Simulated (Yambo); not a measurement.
Material: LiOH (space group Aem2, No. 39, within 0.06 Å of P4/nmm); a = 4.088 Å, b = c = 3.505 Å, α = 90.01°, β = γ = 90.00° (6 atoms in the cell). Cell and atoms were relaxed with PBE+D3(BJ) from Materials Project entry mp-23856, within its symmetry.

With PBEsol (pw.x of Quantum ESPRESSO, ONCV potentials, without SOC), the gap between the mesh's edge points (Γ → Γ) is 4.238 eV.

Question: Estimate the G0W0 gap between the same points from Yambo (4×4×4 Γ-centred k mesh, bands 3 to 96 and a 8 Ry block in the screening, 96 bands in G with the Bruneval-Gonze terminator, plasmon pole fitted at 27.2 eV).

Answer: The correction is 3.125 eV, giving 7.363 eV, 1.7 times the PBEsol value.  Convergence of the G0W0 settings was not tested. 

The structure is a Materials Project entry; no match was found in the copy of COD used, and its stability was not checked.
